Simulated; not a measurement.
Ti₂N (anti-anatase), relaxed with PBEsol (plane waves, PAW): a = 4.106 Å, b = 4.106 Å, c = 8.774 Å, α = 90.00°, β = 90.00°, γ = 90.00°.

```
Property              Result
--------------------  ------
ΔH_f (eV/atom)         -1.44
B₀ by P(V) fit (GPa)     190
```

**Question.** The same phase is relaxed and computed with LDA in the same code. What are the cell and these values now?

**Answer.** a = b = 4.0729 Å, c = 8.7010 Å, α = β = γ = 90.00°.

ΔH_f (eV/atom): -1.57
B₀ by P(V) fit (GPa): 201

Standing as an ambient phase not checked: Ti2N, anti-anatase. All cells were relaxed under the symmetry of their starts (and spin orders); stability against distortions was not tested throughout. Rows with no word on spin ran without spin polarisation.

Potentials: the later of the program's two PAW sets.

The program is a plane-wave DFT code.

Formation energies count from the lowest solids of the elements computed at the same level, not from gases.
